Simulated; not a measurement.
Values for one crystal, relaxed and computed with an electronic-structure code at the PBEsol level (PAW); other levels are named.

* **Volume per atom**: 21.37 Å³
* **Electronic character**: metallic (no gap)
* **Density of states at the Fermi level**: 0.20 states/eV per atom (mean over ±0.08 eV)
* **Formation energy from the elements (no fitted shifts)**: 0.31 eV/atom

Q: Which of these materials gives this?
A) BW2, P4/nmm (W on 2a, W on 2c, B on 2c)
B) BW, rock salt
C) Sb2W, Cmc2_1 (W on 4a, Sb on 4a, Sb on 4a)
D) SiW, CsCl type

A: C, Sb2W, Cmc2_1 (W on 4a, Sb on 4a, Sb on 4a)

The start of the workflow was typed in or built on a structure type; neither database checked (COD, Materials Project) lists it. Whether it is the stable phase at ambient conditions was not checked. The cell was relaxed with PBEsol under the symmetry of its start; whether a distortion lowers the energy is not shown. No spin polarisation was allowed. The volume moved by -21 % from the start of the relaxation. Its formation energy is positive at this level, so the cell may be metastable or incomplete. The references are the lowest solids computed at this level, not always the standard phases. Scalar-relativistic: spin–orbit coupling is off unless named, which matters more the heavier the elements.

Potentials: the earlier of the program's two PAW sets. The files were generated under PBE; for other functionals the program regenerates the frozen cores, and for LDA and PBEsol the local potential too.
